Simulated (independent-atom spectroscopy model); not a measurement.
Simulated ion backscattering from a thin film (Rutherford cross sections with L'Ecuyer screening, mean atomic weights, no energy loss or resonances); ideal resolution, and atoms about as light as the ion give no peak. Conditions: 2.3 MeV ⁴He ions, scattering angle 160°.

Question: Which composition gives this spectrum?

```
energy (keV)  relative intensity
        1813                19.5
        2096               100.0
```

In this model the signal per atom, relative to the largest, is 0.195 for the peak at 1813, 1.00 for the peak at 2096.

A. Er₂Zn₁₇
B. ErZn₃
C. ErZn
D. ErZn₁₂

Answer: C. Assignments: 1813 Zn, 2096 Er. Intensity over signal per atom gives Zn 19.5/0.195 ≈ 100, Er 100.0/1.00 ≈ 100, in the ratio 1 : 1.
